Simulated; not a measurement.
YbSi2:
Space group P6/mmm (No. 191); a = 3.9662 Å, b = 3.9662 Å, c = 3.7564 Å, α = 90.00°, β = 90.00°, γ = 120.00°

```tsv
atom	site	symmetry	x	y	z
Yb	1a	6/mmm	0.0000	0.0000	0.0000
Si	2d	-6m2	0.3333	0.6667	0.5000
```

Relaxed at zero pressure with plane-wave PAW LDA.

Task: The volume is lowered by 9 % and shape and atoms relax at that volume. What pressure results, and how do the axes share the change?

Result: 10.1 GPa; a -1.9 %, b -1.9 %, c -5.4 %; the energy rises by 44 meV/atom.

Task: Give the new structure.

Result: 
Space group P6/mmm (No. 191); a = b = 3.8895 Å, c = 3.5546 Å, α = β = 90.00°, γ = 120.00°

```json
[
 {"atom": "Yb", "site": "1a", "symmetry": "6/mmm", "x": "0.0000", "y": "0.0000", "z": "0.0000"},
 {"atom": "Si", "site": "2d", "symmetry": "-6m2", "x": "0.3333", "y": "0.6667", "z": "0.5000"}
]
```

The phase is kept; no other phase was compared at this pressure.

The workflow started from a Materials Project entry (that database holds measured and hypothetical structures alike); the Crystallography Open Database files this formula in space group No. 191, but the cells were not matched. Its standing as an ambient phase is unchecked. Symmetry was held in the LDA relaxation; of distortions, only those at the zone centre were tested. The run is not spin-polarised. The 4f shell is in the valence. No Hubbard U is applied. Scalar-relativistic: spin–orbit coupling is off unless named, which matters more the heavier the elements.

Potentials: the later of the program's two PAW sets.
